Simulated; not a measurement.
## From a trial cell to the properties of CmPb (space group I4_1/amd, from a cell of ThPb)

The computed numbers are results of PBE+U (U_eff = 4 eV on Cm 5f), scalar-relativistic (collinear spin) in a plane-wave PAW code at 420 eV, Γ-centred 8×8×10 mesh, 0.05 eV Gaussian smearing. The datasets are the program's generated set soft_2.

The start was a prototype's sites filled with these elements, not a measured cell.

The start:

```
CELL_PARAMETERS angstrom
-2.33976 2.35198 5.75549
2.35198 -2.33976 5.75549
2.34873 2.34873 -5.75057
ATOMIC_POSITIONS crystal
Cm 0.99986 0.00014 0.00000
Cm 0.75014 0.24986 0.50000
Pb 0.50024 0.49976 0.00000
Pb 0.24976 0.75024 0.50000
```

Moments typed, the run going on from the state of an earlier one (μB, in the order of the atoms): 7.78, 7.78, 0.0, 0.0.

The first steps of the search for zero pressure:

```csv
run,level,k-mesh,kind,V (Å³/atom),P (GPa),gap on the mesh (eV),largest moment (μB)
1,PBE+U,4×4×6,"shape and atoms relaxed, volume fixed",31.79,-2.0,metal,7.07
```

Task: At which volume does PBE+U reach zero pressure?

Result: About 30.3 Å³/atom, about 5 % under the start.

The steps that followed:

```csv
run,level,k-mesh,kind,V (Å³/atom),P (GPa),E − E(final) (meV/atom),gap on the mesh (eV),largest moment (μB)
2,PBE+U,4×4×6,"shape and atoms relaxed, volume fixed",30.32,0.0,–,metal,7.05
3,PBE+U,8×8×10,"shape and atoms relaxed, volume fixed",30.32,0.0,2.2,metal,7.05
4,PBE+U,8×8×10,"shape and atoms relaxed, volume fixed, new magnetic order",30.32,0.1,0.0,metal,7.06
```

Cell and atoms are those of this level's equilibrium.

The final structure (symmetry read at 0.01 Å). Symmetry: Fddd, No. 70, orthorhombic system. Conventional cell: a = 6.571 Å, b = 6.582 Å, c = 11.216 Å, α = 90.00°, β = 90.00°, γ = 90.00°. Cm (site symmetry 222) has 8 Pb at 3.29 to 3.64 Å and 4 Cm at 3.64 Å as nearest neighbours. Pb (site symmetry 222) has 8 Cm at 3.29 to 3.64 Å and 4 Pb at 3.64 Å as nearest neighbours. (Shells end 15 % past the nearest neighbour.)

Of 6 converged starts of the open shells, 6 reached the lowest state found. Among 4 magnetic starts the lowest energy, to 0.5 meV/atom, came from: antiferromagnetic in the cell, signs +-. The next state (ferromagnetic) lies 2.2 meV/atom higher. At the final geometry the gap, band path included, is zero (metallic) and the site spin moments are Cm 7.06, -7.06 μB. The runs in the table took roughly 7 core-minutes.

For elements this heavy, spin–orbit coupling would shift levels and gaps; it isn't included here. The run wasn't fully tested for a lower electronic state. Site moments are of spin, integrated over atomic spheres.
